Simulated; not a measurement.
# TlAt in the CsCl-type structure

Method: PBEsol, scalar-relativistic; no spin polarisation; PAW, 600 eV, 6×6×6 k-mesh, Gaussian smearing of 0.05 eV; PAW files: the program's generated set soft_2.

```yaml
crystal:
  lattice:
    - [4.21484, 0.00000, 0.00000]
    - [0.00000, 4.21484, 0.00000]
    - [0.00000, 0.00000, 4.21484]
  atoms:
    - { symbol: Tl, position: [0.00000, 0.00000, 0.00000] }
    - { symbol: At, position: [0.50000, 0.50000, 0.50000] }
```

This is a trial structure made by placing the elements on a prototype's sites, so it needn't be the stable form.

The cell has space group Pm-3m (read at 0.01 Å). In it the stress is 0.00, 0.00, 0.00, 0.00, 0.00, 0.00 GPa and the largest force component 0.000 eV/Å. Each change below starts from this cell, without further relaxation. Stress is in GPa, positive in compression, in the order xx, yy, zz, yz, xz, xy; energies are counted from the cell above.

**Question.** What stress follows from an engineering strain of -2 % in yz, atoms carried along?

**Answer.** 0.02, 0.01, 0.01, 0.16, 0.00, 0.00 GPa; the energy changes by 0.8 meV per cell. The gap on the mesh goes from 1.06 eV to 1.00 eV.
The change of the stress over the strain gives a clamped-atom stiffness of about 8.2 GPa for this component.

1 move too small to change the energy by 0.15 meV is left out.

Semilocal functionals underestimate band gaps, commonly by a third or more. Scalar-relativistic only: spin–orbit splittings of the heavy atoms' levels are missing. The cutoff lies a little under the one recommended for one of the datasets.

Of two timed runs behind this (PBEsol single point; inputs of 2 atoms), the shorter needed 3.8 s of wall time and the longer 7.6 s, on 4 threads of Arm Neoverse N1. Launch command: `dft run input.yaml --threads 4 --pin off --max-ram 4096MiB --backend cpu --events-out ev --progress --plain --runs-dir out`. The hosts were shared, and the program was a development build.
